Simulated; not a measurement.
# Hg2H2Pd and its competing phases

Computed with DFT PBE, scalar-relativistic, plane waves, PAW. All cells share a 420 eV cutoff and Γ-centred k meshes spaced at most about 0.3 Å⁻¹ (about 0.25 or finer for metals, 2π included). No spin polarisation.

Energies over the elements count from the elements' standard structures at the same level (H₂ as a molecule), with no fitted energy shifts. The references include crystalline Hg.

Temperature and zero-point effects are left out. No dispersion correction is applied, so the spacing and binding between layers, chains or molecules are poorly described (Hg2H2Pd P-3m1). Spin–orbit coupling, which can matter for Hg, is left out. With hydrogen, zero-point motion can shift formation energies by some tens of meV/atom.

The competitors are the elements and 5 reference phases of this chemical system (from databases or known types, among them Hg3Pd, Hg5Pd2, HgPd, HgPd3), relaxed at the same level; some compounds that the Crystallography Open Database lists aren't among them, so the margin is a lower bound.

The candidate was reached from: SrMg2N2 type (P-3m1).

Space group P-3m1 (No. 164). a = 3.022 Å, b = 3.022 Å, c = 9.941 Å, α = 90.00°, β = 90.00°, γ = 120.00°
```csv
atom,site,symmetry,x,y,z
Hg,2d,3m.,0.6667,0.3333,0.8327
H,2d,3m.,0.6667,0.3333,0.4352
Pd,1b,-3m.,0.0000,0.0000,0.5000
```

The lowest competing mixture at this composition:

| phase | space group | source | share of atoms | ΔE_f (eV/atom) |
| --- | --- | --- | --- | --- |
| Hg | - | element | 0.2000 | -0.0188 |
| H₂ gas | - | element | 0.4000 | 0.000 |
| HgPd | P4/mmm (No. 123) | COD | 0.4000 | -0.182 |

The lowest database cell of Hg (-0.0188) lies slightly below the reference, hence the non-zero entry.

Task: What are the hull's energy here, the candidate's formation energy and its margin?

Result: The hull lies at -0.077 eV/atom, the weighted sum of the last column. The candidate has 0.054 eV/atom, which is at least 131 meV/atom above it (130 meV/atom from unrounded values). The candidate matches no cell in the subsets of the Crystallography Open Database and the Materials Project at hand. Shaken at random and relaxed again on a coarse mesh it fell by about 47 meV/atom, so it probably isn't a firm minimum.
